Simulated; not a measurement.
Relaxing Sn2Ru

Theory: DFT PBEsol, scalar-relativistic, plane waves, PAW. Run with 420 eV cutoff, 8×8×8 k-mesh, Gaussian smearing of 0.10 eV, no spin polarisation.

What was changed: relaxed at 5 GPa.

Other phases may be more stable at this pressure.

Command:

```bash
dft run input.yaml --threads 1 --pin off --max-ram 2560MiB --backend cpu --events-out ev --progress --plain --runs-dir out
```

Input:

```yaml
crystal:
  lattice:
    - [-3.1418067533, 3.1418067533, 2.822238644]
    - [3.1418067533, -3.1418067533, 2.822238644]
    - [3.1418067533, 3.1418067533, -2.822238644]
  atoms:
    - { symbol: Sn, position: [0.6623541945, 0.1623541945, 0.824708389] }
    - { symbol: Sn, position: [0.1623541945, 0.3376458055, 0.5] }
    - { symbol: Sn, position: [0.3376458055, 0.8376458055, 0.175291611] }
    - { symbol: Sn, position: [0.8376458055, 0.6623541945, 0.5] }
    - { symbol: Ru, position: [0.25, 0.25, 0.0] }
    - { symbol: Ru, position: [0.75, 0.75, 0.0] }
basis:
  ecutwfc: 420
kpoints:
  mp_grid: { grid: [8, 8, 8] }
hamiltonian:
  xc: pbesol
scf:
  occupations: { method: gaussian, width: 0.1 }
output:
  forces: true
  stress: true
  eigenvalues: true
relax:
  adjacent_minimum: "off"
  f_tol: 0.008
  max_steps: 50
  cell: { stress_tol: 0.08, p_target: 5.0 }
```

F is the free energy. Steps run on the plane waves of an earlier cell, but the last one, and at times one on the way, on a freshly chosen basis, so a repeated geometry can differ a little in energy. The relaxation lowers the enthalpy F + PV at the target pressure, so F itself can rise.

Steps:

```
step F − F(1) (eV) largest force component (eV/Å) V (Å³/atom) P (GPa)
   1         0.0000                           0.020       18.572     5.18
   2        -0.0073                           0.056       18.617     4.71
   3        -0.0036                           0.001       18.590     5.00
   4        -0.0036                           0.001       18.590     5.00
```

Relaxed structure:

```cif
data_structure
_symmetry_space_group_name_H-M 'P 1'
_symmetry_Int_Tables_number 1
_cell_length_a 5.2655
_cell_length_b 5.2655
_cell_length_c 5.2655
_cell_angle_alpha 106.702
_cell_angle_beta 106.702
_cell_angle_gamma 115.164
_cell_volume 111.54
loop_
_atom_site_label
_atom_site_type_symbol
_atom_site_fract_x
_atom_site_fract_y
_atom_site_fract_z
_atom_site_occupancy
Sn1 Sn 0.66209 0.16209 0.82418 1
Sn2 Sn 0.16209 0.33791 0.50000 1
Sn3 Sn 0.33791 0.83791 0.17582 1
Sn4 Sn 0.83791 0.66209 0.50000 1
Ru1 Ru 0.25000 0.25000 0.00000 1
Ru2 Ru 0.75000 0.75000 0.00000 1
```

It takes space group I4/mcm (No. 140, tetragonal). Conventional cell: a = 6.286 Å, b = 6.286 Å, c = 5.646 Å, α = 90.00°, β = 90.00°, γ = 90.00°. Around Sn (site symmetry m2m) lie 4 Ru at 2.75 Å and 1 Sn at 2.88 Å. Around Ru (site symmetry 422) lie 8 Sn at 2.75 Å and 2 Ru at 2.82 Å.

The run converged. It took 80 s on 1 thread of Arm Neoverse V2, on a shared host, peak memory 0.5 GiB.